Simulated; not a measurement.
Calculated Sn-119 Mössbauer parameters for ZnS with Sn replacing Zn

Cell: a supercell of ZnS (wurtzite type, P6_3mc) built from an entry of the Crystallography Open Database (COD), with the ions relaxed around the defect (PBE).

Space group P3m1 (No. 156); a = 7.6220, c = 12.4680 Å, γ = 120.00°.

| site | Wyckoff | site symmetry | x | y | z |
| --- | --- | --- | --- | --- | --- |
| Sn | 1a | 3m. | 0.0000 | 0.0000 | 0.0236 |
| Zn2 | 1a | 3m. | 0.0000 | 0.0000 | 0.4887 |
| Zn3 | 3d | .m. | 0.0032 | 0.5016 | 0.9993 |
| Zn4 | 3d | .m. | 0.9944 | 0.4972 | 0.5041 |
| Zn9 | 3d | .m. | 0.1734 | 0.8266 | 0.2596 |
| Zn10 | 3d | .m. | 0.1665 | 0.8335 | 0.7411 |
| Zn15 | 1c | 3m. | 0.6667 | 0.3333 | 0.2489 |
| Zn16 | 1c | 3m. | 0.6667 | 0.3333 | 0.7558 |
| S17 | 1a | 3m. | 0.0000 | 0.0000 | 0.2472 |
| S18 | 1a | 3m. | 0.0000 | 0.0000 | 0.6814 |
| S19 | 3d | .m. | 0.0017 | 0.5009 | 0.1869 |
| S20 | 3d | .m. | 0.9939 | 0.4970 | 0.6888 |
| S25 | 3d | .m. | 0.1719 | 0.8281 | 0.4460 |
| S26 | 3d | .m. | 0.1767 | 0.8233 | 0.9265 |
| S31 | 1c | 3m. | 0.6667 | 0.3333 | 0.4355 |
| S32 | 1c | 3m. | 0.6667 | 0.3333 | 0.9423 |

One atom of each set is listed.

Method: Kohn–Sham DFT, PBE, plane waves and PAW, scalar-relativistic, 420 eV cutoff, Γ-centred 3×3×2 k-points, Fermi–Dirac smearing 0.01 eV.

Isomer shifts (against SnO₂) follow from the electron density at the nucleus, δ = α(ρ − ρ₀), with α = 0.099 mm s⁻¹ a₀³ and ρ₀ = 183191.44 a₀⁻³ from a line fitted to 8 measured compounds at this level of theory (rms miss 0.12 mm/s). ΔE_Q = ½eQV_zz(1 + η²/3)^½ with Q = -0.132 b for the 23.9 keV state.

(1) Give the isomer shift and quadrupole splitting of each Sn site.

Results:

(1) 

```tsv
site	atoms	first shell	ρ − ρ₀ (a₀⁻³)	δ (mm/s)	ΔE_Q (mm/s)	η
Sn	1	4 S at 2.63–2.79 Å	39.1	3.87	0.48	0.00
```

The shift of Sn is typical of Sn(II).

The defect repeats with the cell of 32 atoms, so it feels its images: sites between two images don't show the values beside a lone defect, and zeros or small values of η there can come from the images' arrangement. The relaxation keeps the site symmetry 3m of the start, so the impurity can move only along its axis; a start off the site could end lower. Without spin–orbit coupling (the program notes it for Sn) the gradients can shift by some per cent, and by up to a factor of two, as the program warns. Shifts outside the range of the fitted compounds (-0.5 to 3.2 mm/s for Sn) are extrapolations.

The relaxation (8 steps) took 10 min of wall time (10 min of CPU time) and 1.4 GiB at its peak, on 1 thread of Arm Neoverse V1 (aarch64; 8 cores open to the job, memory cap 3.0 GiB, no GPU), a shared host with a load of 0.2 a core.
